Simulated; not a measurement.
With plane-wave PAW PBE, GaN in the hexagonal phase (P6_3mc; Ga on 2a, Ga on 2b, N on 2a, N on 2b) relaxes to a = 3.217 Å, c = 10.495 Å. Ga on 2a has 4 nearest neighbours from 1.97 Å (tetrahedral); Ga on 2b has 4 nearest neighbours from 1.97 Å (tetrahedral); N on 2a has 4 nearest neighbours from 1.97 Å (tetrahedral); N on 2b has 4 nearest neighbours from 1.97 Å (tetrahedral). Against the elements it lies at -0.43 eV/atom, with no fitted shifts.

It is gapped at this level: 1.62 eV (direct). The valence maximum lies at Γ and the conduction minimum at Γ. The screened hybrid HSE06 puts the gap at 2.85 eV. Gap from PBE with spin–orbit coupling: 1.62 eV. The electron mass is 0.15 mₑ (isotropic).

The bulk modulus is 172 GPa. The relaxed-ion elastic constants in GPa are C11 = 322, C12 = 117, C13 = 77.5, C33 = 361, C44 = 89.0. The elastic constants imply a Debye temperature near 608 K. Perturbation theory gives ε∞ = 6.05 (xx = yy), 6.16 (zz). Letting the ions move raises it to ε0 = 10.7 (xx = yy), 11.3 (zz). Born charges are Ga +2.67 to +2.70, N -2.69 to -2.68 e. The phonon dispersion is stable (no imaginary branch). Without the LO–TO term the highest mode at Γ lies at 83.9 meV. Bader charges are Ga +1.54 to +1.55, N -1.55 e.

The cell is a constructed one: a structure type filled with these elements. Its sites differ from those of the usual phase in this space group: another stacking or structure type. Symmetry was held in the PBE relaxation. The references are the lowest solids computed at this level, not always the standard phases (solids in place of the gases). Scalar-relativistic: spin–orbit coupling is off unless named, which matters more the heavier the elements.

Potentials: the later of the program's two PAW sets.
